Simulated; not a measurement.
Starting cell, Ca3AsN (anti-perovskite):

```xyz
5
Lattice="4.7386 0.0000 0.0000 0.0000 4.7386 0.0000 0.0000 0.0000 4.7386" Properties=species:S:1:pos:R:3 pbc="T T T"
Ca     2.3693     2.3693     0.0000
Ca     0.0000     2.3693     2.3693
Ca     2.3693     0.0000     2.3693
As     0.0000     0.0000     0.0000
N      2.3693     2.3693     2.3693
```

In this cell atom 4 (As, nearest neighbour Ca at 3.351 Å; its periodic images, 4.7 Å or more away, move with it) is moved by s along Cartesian x, unit vector (1.000, 0.000, 0.000); all other atoms and the cell stay fixed.

All values below come from r2SCAN (plane waves to 500 eV, PAW, scalar-relativistic). k mesh 6×6×6 (Γ-centred), Fermi-Dirac smearing 0.05 eV. E stands for the smeared free energy. Ca3AsN was relaxed with its symmetry unable to fall. This structure of Ca3AsN comes from the Materials Project and wasn't matched to a measured cell, so whether it has been observed is unchecked. The zero of ΔE is the undisplaced structure.

```tsv
s (Å)	ΔE (meV/cell)
-0.670	558
-0.536	withheld
-0.402	183
-0.268	78
-0.134	19
0.000	0
0.134	19
0.268	78
0.402	183
0.536	withheld
0.670	558
```

Question: Fit an even polynomial form (powers 2, 4) to the given rows and predict ΔE at s = -0.536.

Answer: Least squares on the 9 given rows: ΔE = (1066)·s² + (394.1)·s⁴, in meV/cell with s in Å; root-mean-square residual 0.4 meV/cell. At -0.536 the fit gives 339 meV/cell; the calculation gives 340 meV/cell, so the interpolation is off by -1 (-0.3 %). The quadratic term alone would give 306 meV/cell.

(A displaced cell: forces are minus the slopes of the energy, force constants its curvatures, and phonons follow from these.)
